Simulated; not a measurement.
The relaxed structure here is a generated cell of Mo: the first start was made by a random draw of sites in a space group, and the end was not matched to a known phase here, so it may be hypothetical. Known forms of Mo include space group No. 229.

One stationary structure of Mo. Level of theory: r2SCAN (plane waves to 500 eV, PAW, scalar-relativistic).

```cif
data_Mo
_chemical_formula_sum 'Mo1'
_space_group_name_H-M_alt 'P 1'
_space_group_IT_number 1
_cell_length_a 2.58647
_cell_length_b 2.58647
_cell_length_c 2.58647
_cell_angle_alpha 90.000
_cell_angle_beta 90.000
_cell_angle_gamma 90.000
loop_
_space_group_symop_operation_xyz
  'x, y, z'
loop_
_atom_site_label
_atom_site_type_symbol
_atom_site_fract_x
_atom_site_fract_y
_atom_site_fract_z
_atom_site_occupancy
Mo1 Mo 0.50000 0.50000 0.50000 1
```

### Question
Find the space group and the Wyckoff positions (tolerance 0.01 Å).

### Answer
Space group Pm-3m (No. 221); a = b = c = 2.5865 Å, α = β = γ = 90.00°

```json
[
 {"atom": "Mo", "site": "1b", "symmetry": "m-3m", "x": "0.5000", "y": "0.5000", "z": "0.5000"}
]
```

This is the AFLOW prototype A_cP1_221_a (A_h).

### Question
Give the shortest distances between elements (the closest pairs, up to four, under 3.6 Å).

### Answer
Mo–Mo 2.59 Å.

```json
{
 "volume_per_atom": "17.30 Å³",
 "density": "9.21 g/cm³",
 "band_gap": "zero (metallic)",
 "Density of states at the Fermi level": "about 1.2 states/eV/atom (0.05 eV Fermi–Dirac broadening, 18×18×18 k-mesh)"
}
```

No spin polarisation in the result.

The run could not lower the symmetry of its start; a shaken copy of this end point relaxes with r2SCAN to Im-3m (No. 229), 1.22 eV/atom lower.
